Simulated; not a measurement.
KVF3:
```xyz
10
Lattice="0.0000 4.1181 4.1181 4.1181 0.0000 4.1181 4.1181 4.1181 0.0000" Properties=species:S:1:pos:R:3 pbc="T T T"
K      2.0591     2.0591     2.0591
V      4.1181     4.1181     4.1181
F      2.0591     4.1181     4.1181
F      4.1181     2.0591     4.1181
F      4.1181     4.1181     2.0591
K      6.1772     6.1772     6.1772
V      0.0000     0.0000     0.0000
F      6.1772     4.1181     4.1181
F      4.1181     6.1772     4.1181
F      4.1181     4.1181     6.1772
```
The run is spin-polarised; directions of the spins, atom by atom: 0 ↑ 0 0 0 0 ↓ 0 0 0.

Relaxed with r²SCAN. Independent-particle spectrum: no excitons, no local fields, no scissors shift; 0.1 eV broadening; ε₁ of the summed bands alone.

Q: Tabulate the dielectric function from plane-wave PAW r²SCAN.

A: 

```
E (eV)  ε₁ xx  ε₂ xx
------  -----  -----
0.0      2.25   0.00
0.5      2.26   0.00
1.0      2.27   0.00
1.5      2.29   0.00
2.0      2.32   0.00
2.5      2.38   0.00
3.0      2.48   0.00
3.5      2.66   0.02
4.0      4.53   1.94
4.5      1.73   0.06
5.0      2.12   0.04
5.5      2.31   0.04
6.0      2.47   0.15
6.5      2.41   0.22
7.0      2.67   0.08
7.5      2.81   0.32
8.0      2.29   0.55
8.5      3.04   0.17
9.0      3.71   0.43
9.5      3.21   1.94
10.0     3.88   1.42
10.5     3.42   4.42
11.0     0.95   2.23
11.5     1.71   1.74
12.0     1.84   1.94
```

With all bands, ε∞ without local fields is 2.44.

Space group Pm-3m (cubic perovskite). The first step of the workflow began from a Materials Project structure, measured or hypothetical; the Crystallography Open Database files this formula in space group No. 221, but the cells were not matched. Its standing as an ambient phase is unchecked. Symmetry was held in the r²SCAN relaxation, as lowered by the spin order; whether a distortion lowers the energy is not shown. The final state is antiferromagnetic, chosen from 3 collinear starts compared on coarse meshes (ties went to the first, and starts can fall back to one state), not a proven ground state. Other orbital occupations within this spin state were not tried. No Hubbard U is applied.

Potentials: the later of the program's two PAW sets.
